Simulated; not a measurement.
The relaxed structure here is a generated cell of SiC: the first start was made by placing the elements on the sites of a structure type, and the end was not matched to a known phase here, so it may be hypothetical. Known forms of SiC include space group No. 186, 216.

A relaxed structure of SiC. Computed with r2SCAN (plane waves to 500 eV, PAW, scalar-relativistic).

```
CELL_PARAMETERS angstrom
      2.61885     0.00000     0.00000
      0.00000     2.61885     0.00000
      0.00000     0.00000     2.61885
ATOMIC_POSITIONS crystal
  Si 0.00000 0.00000 0.00000
  C  0.50000 0.50000 0.50000
```

Task: Find the space group and the Wyckoff positions (tolerance 0.01 Å).

Result: Space group Pm-3m (No. 221); a = b = c = 2.619 Å, α = β = γ = 90.00°

```
atom  site  symmetry       x       y       z
----  ----  --------  ------  ------  ------
Si      1a      m-3m  0.0000  0.0000  0.0000
C       1b      m-3m  0.5000  0.5000  0.5000
```

This is the CsCl type.

Task: Give the shortest distances between elements (the closest pairs, up to four, under 3.6 Å).

Result: C–Si 2.27 Å; C–C 2.62 Å; Si–Si 2.62 Å.

* **Volume per atom**: 8.98 Å³
* **Band gap**: zero (metallic)
* **Density of states at the Fermi level**: about 0.39 states/eV/atom (0.05 eV Fermi–Dirac broadening, 18×18×18 k-mesh)

No spin polarisation in the result.

The run could not lose the symmetry of its start: the end is stationary, and may be a saddle point rather than a minimum.

All atoms sit on sites fixed by symmetry, so only the cell could relax.
